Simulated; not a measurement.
Nb:
Space group P6/mmm (No. 191); a = b = 4.8329 Å, c = 2.6463 Å, α = β = 90.00°, γ = 120.00°

```json
[
 {"atom": "Nb", "site": "1a", "symmetry": "6/mmm", "x": "0.0000", "y": "0.0000", "z": "0.0000"},
 {"atom": "Nb", "site": "2d", "symmetry": "-6m2", "x": "0.3333", "y": "0.6667", "z": "0.5000"}
]
```

Relaxed at zero pressure with PBEsol in a plane-wave PAW code.

The volume is raised by 6 % and shape and atoms relax at that volume. What pressure results, and how do the axes share the change?

-9.1 GPa; a 2.1 %, b 2.1 %, c 1.7 %; the energy rises by 32 meV/atom.

Give the new structure.


Space group P6/mmm (No. 191); a = 4.9351 Å, b = 4.9351 Å, c = 2.6901 Å, α = 90.00°, β = 90.00°, γ = 120.00°

```csv
atom,site,symmetry,x,y,z
Nb,1a,6/mmm,0.0000,0.0000,0.0000
Nb,2d,-6m2,0.3333,0.6667,0.5000
```

The phase is kept; no other phase was compared at this pressure.

The start of the workflow was typed in or built on a structure type; neither database checked (COD, Materials Project) lists it. It is not the phase usual at ambient conditions (space group No. 229). The PBEsol relaxation kept the symmetry of its start. At this level the phase is dynamically unstable (imaginary phonons). The run is not spin-polarised. Axis ratios of metals converge slowly with the k-mesh, so a and c are less sure than the volume.

Potentials: the earlier of the program's two PAW sets. The files were generated under PBE; for other functionals the program regenerates the frozen cores, and for LDA and PBEsol the local potential too.
